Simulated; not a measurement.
RuRhN$_{2}$ (R-3m), relaxed with r²SCAN (plane waves, PAW): a = 2.7916 Å, b = 2.7916 Å, c = 19.1309 Å, α = 90.00°, β = 90.00°, γ = 120.00°.

- ΔH_f (eV/atom) = 0.41
- spin order, net moment (μB/atom) = ferromagnetic; net 0.10

**Question.** The same phase is relaxed and computed with PBEsol in the same code. What are the cell and these values now?

**Answer.** a = 2.758 Å, b = 2.758 Å, c = 19.161 Å, α = 90.00°, β = 90.00°, γ = 120.00°.

* **ΔH_f (eV/atom)**: 0.35
* **spin order, net moment (μB/atom)**: ferromagnetic; net 0.03

Spin orders computed, not proven ground states: RuRhN2, R-3m (Ru on 3b, Rh on 3a, N on 6c) with r²SCAN ferromagnetic; RuRhN2, R-3m (Ru on 3b, Rh on 3a, N on 6c) with PBEsol ferromagnetic. Typed or built starts, not in the databases checked: RuRhN2, R-3m (Ru on 3b, Rh on 3a, N on 6c). All cells were relaxed under the symmetry of their starts (and spin orders); stability against distortions was not tested throughout. Spin–orbit coupling is left out wherever it is not named.

Potentials: the later of the program's two PAW sets.

The program is a plane-wave DFT code.

Formation energies count from the lowest solids of the elements computed at the same level, not from gases.
